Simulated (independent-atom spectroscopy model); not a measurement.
## X-ray reflectivity of LiF / Al₂O₃ / GaAs

Calculated: specular X-ray reflectivity by Parratt recursion with Névot-Croce roughness and Henke factors; no beam divergence or background; θ is the grazing angle of incidence, not 2θ. Photon energy 8047.8 eV; layers from the top.

| layer | density (g/cm³) | thickness (nm) | roughness of its top (nm) |
| --- | --- | --- | --- |
| LiF | 2.26 | 11.9 | 0.64 |
| Al₂O₃ | 3.74 | 8.5 | 0.59 |
| GaAs | 5.32 | substrate | 0.89 |

(θ (°), log₁₀ R): (0.100, 0.00), (0.150, 0.00), (0.200, -0.01), (0.250, -0.03), (0.300, -0.19), (0.350, -1.44), (0.400, -2.02), (0.450, -1.96), (0.500, -2.13), (0.550, -2.74), (0.600, -3.99), (0.650, -3.05), (0.700, -2.90), (0.750, -3.08), (0.800, -3.40), (0.850, -3.65), (0.900, -3.96), (0.950, -4.93), (1.000, -4.71), (1.050, -4.00), (1.100, -3.86), (1.150, -4.01), (1.200, -4.39), (1.250, -5.06), (1.300, -5.90), (1.350, -5.61), (1.400, -5.15), (1.450, -4.87), (1.500, -4.81), (1.550, -4.96), (1.600, -5.38), (1.650, -6.38), (1.700, -6.62), (1.750, -5.86), (1.800, -5.68), (1.850, -5.67), (1.900, -5.78), (1.950, -6.04), (2.000, -6.59), (2.050, -8.51), (2.100, -6.93), (2.150, -6.50), (2.200, -6.41), (2.250, -6.51), (2.300, -6.77), (2.350, -7.24), (2.400, -8.28), (2.450, -8.25), (2.500, -7.51), (2.550, -7.30), (2.600, -7.31), (2.650, -7.49), (2.700, -7.86), (2.750, -8.59)

The reflectivity stays below one half from 0.35° on. Away from its ends the grid shows 7 minima deeper than 0.02 in log₁₀ R, and log₁₀ R is -8.6 at 2.75°.
